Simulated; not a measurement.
Is this SiB5 stable against decomposition?

The calculation used an electronic-structure code, DFT PBE, scalar-relativistic, plane waves, PAW. All cells share a 420 eV cutoff and Γ-centred k meshes spaced about 0.3 Å⁻¹ or finer (0.25 for metals, 2π included). No spin polarisation.

The zero of energy is the elements' standard structures at the same level; no fitted shifts are applied.

These are static total energies at zero pressure.

The competitors are the elements and 2 reference phases of this chemical system (from databases or known types: SiB3, SiB6), relaxed at the same level; other known phases may be missing.

The candidate was reached from: a cell proposed by chemical analogy.

```cif
data_structure
_symmetry_space_group_name_H-M 'P 1'
_symmetry_Int_Tables_number 1
_cell_length_a 5.2519
_cell_length_b 5.2519
_cell_length_c 5.1600
_cell_angle_alpha 118.679
_cell_angle_beta 118.679
_cell_angle_gamma 69.328
_cell_volume 108.15
loop_
_atom_site_label
_atom_site_type_symbol
_atom_site_fract_x
_atom_site_fract_y
_atom_site_fract_z
_atom_site_occupancy
Si1 Si 0.71358 0.71358 0.89685 1
Si2 Si 0.28642 0.28642 0.10315 1
B1 B 0.00097 0.00097 0.66460 1
B2 B 0.99903 0.99903 0.33540 1
B3 B 0.01437 0.33705 0.34272 1
B4 B 0.98563 0.66295 0.65728 1
B5 B 0.66295 0.98563 0.65728 1
B6 B 0.33705 0.01437 0.34272 1
B7 B 0.82774 0.30119 0.92361 1
B8 B 0.30119 0.82774 0.92361 1
B9 B 0.69881 0.17226 0.07639 1
B10 B 0.17226 0.69881 0.07639 1
```

Task: Is it stable, and against what?

Result: Not stable. Its formation energy is 0.121 eV/atom. The lowest competing mixture at this composition is this:

```csv
phase,space group,source,share of atoms,ΔE_f (eV/atom)
B,-,element,0.3333,0.000
SiB3,Imma (No. 74),Materials Project,0.6667,-0.040
```

The mixture lies at -0.027 eV/atom, and the candidate lies 148 meV/atom above it. The candidate matches no cell in the subsets of the Crystallography Open Database and the Materials Project at hand. It is metastable at best. Phonons aren't part of this comparison. It holds B–B bonds in all directions (shortest 1.69 Å).
